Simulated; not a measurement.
## What DFT gives for RbC₂I

```
CELL_PARAMETERS angstrom
5.06560 0.00000 0.00000
0.00000 5.06560 0.00000
0.00000 0.00000 5.58428
ATOMIC_POSITIONS crystal
C 0.00000 0.00000 0.37800
C 0.00000 0.00000 0.62200
I 0.00000 0.00000 0.00000
Rb 0.50000 0.50000 0.50000
```

Single point with PBE, spin-orbit coupling. Cutoff 420 eV, PAW datasets, 5×5×5 Γ-centred k mesh, fermi-dirac filling (width 0.1 eV).

The state carries no moments; the state need not be the lowest.

Problem. Is the cell too large or too small?

Solution. The pressure is 0.0 GPa (compression positive), so with the atoms held at these fractions the cell is close to zero pressure; the forces are large, so a full relaxation may end otherwise. The principal stresses -1.9, -1.9, 3.8 GPa differ, so its shape would change too.

Problem. Is there a gap, and of what kind?

Solution. The gap is 1.82 eV, direct at the points sampled.

Problem. What is the formation energy?

Solution. 0.71 eV an atom against the elements' usual phases (free molecules for gases, crystals otherwise, with no correction for O₂ or N₂), so at this geometry it isn't bound against them. Relaxing would lower it.

Problem. Which atom feels the largest force, and which way?

Solution. The largest is on C1 (and as large on other atoms): 8.55 eV/Å, components (0.00, 0.00, 8.55). It makes 0° with the line to a nearest neighbour, C2 at 1.36 Å, pointing towards it.

Origin: a known structure type with other elements, at an estimated volume, so it need not be a known compound. Caveats: atoms or cell far from equilibrium.

Run time: the run behind this (4 atoms in its input) took 44 s of wall time on 2 threads (processor not recorded). The command was `dft run input.yaml --threads 2 --pin off --max-ram 5120MiB --backend cpu --events-out ev --progress --plain --runs-dir out`. The program was a development build.
